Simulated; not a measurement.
In PBEsol (plane waves, PAW), SiNi2 in the hexagonal phase (P6_3/mmc; Si on 2d, Ni on 2c, Ni on 2a) relaxes to a = 3.868 Å, c = 4.917 Å. Its formation energy from the elements is -0.58 eV/atom, with no fitted shifts.

Electronic character: metallic (no gap).

The bulk modulus is 225 GPa. The relaxed-ion elastic constants in GPa are C11 = 355, C12 = 245, C13 = 122, C33 = 372, C44 = 56.4. The elastic constants imply a Debye temperature near 457 K. The highest mode at Γ lies at 407 cm⁻¹.

The first step of the workflow began from a Materials Project structure, measured or hypothetical; the Crystallography Open Database files this formula in space group No. 194, but the cells were not matched. Whether it is the stable phase at ambient conditions was not checked. The cell was relaxed with PBEsol under the symmetry of its start; of distortions, only those at the zone centre were tested. No spin polarisation was allowed. As this level gives no gap, shear constants depend on the k-mesh and smearing (Fermi–Dirac, 0.1 eV here). As this level gives no gap, phonon frequencies hold no LO–TO term and depend on the k-mesh and smearing (Fermi–Dirac, 0.1 eV here). The references are the lowest solids computed at this level, not always the standard phases.

Potentials: the later of the program's two PAW sets.
